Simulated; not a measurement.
Total density of states per atom from r²SCAN+D4 (plane waves, PAW), in 0.25 eV bins, energy from the Fermi level:

(E (eV), states/eV/atom): (-7.85, 0.41); (-7.60, 0.42); (-7.35, 0.86); (-7.10, 0.39); (-6.85, 0.41); (-6.60, 0.60); (-6.35, 0.59); (-6.10, 0.75); (-5.85, 1.27); (-5.60, 0.76); (-5.35, 0.85); (-5.10, 1.52); (-4.85, 1.14); (-4.60, 1.09); (-4.35, 0.35); (-4.10, 0.19); (-3.85, 0.02); (-3.60, 0.27); (-3.35, 1.05); (-3.10, 0.26); (-2.85, 0.00); (-2.60, 0.00); (-2.35, 0.00); (-2.10, 0.00); (-1.85, 0.00); (-1.60, 0.62); (-1.35, 0.45); (-1.10, 0.20); (-0.85, 0.12); (-0.60, 0.07); (-0.35, 0.27); (-0.10, 0.74); (0.15, 0.44); (0.40, 0.21); (0.65, 0.08); (0.90, 0.01); (1.15, 0.05); (1.40, 0.11); (1.65, 0.10); (1.90, 0.10); (2.15, 0.12); (2.40, 0.17); (2.65, 0.32); (2.90, 0.42); (3.15, 0.67); (3.40, 0.99); (3.65, 0.85); (3.90, 0.70); (4.15, 1.10); (4.40, 1.08); (4.65, 0.57)

**Question.** Which compound is it?
A. Nb2F2N, M2XT2 MXene (fcc sites)-type layer
B. Ta2NO2, M2XT2 MXene (hcp sites)-type layer
C. TaP4Si2, MA2Z4 (prismatic core, outer Z over the empty site)-type layer
D. Y2NO2, M2XT2 MXene (fcc sites)-type layer

**Answer.** B, Ta2NO2, M2XT2 MXene (hcp sites)-type layer

Space group P-3m1 (M2XT2 MXene (hcp sites)-type). The layer was typed in or built on a layer type; whether it exists free-standing was not checked. The cell was relaxed with r²SCAN+D4 under the symmetry of its start; whether a distortion lowers the energy is not shown. The workflow began spin-polarised and lost its moments. Spin–orbit coupling is left out wherever it is not named.

Potentials: the later of the program's two PAW sets.
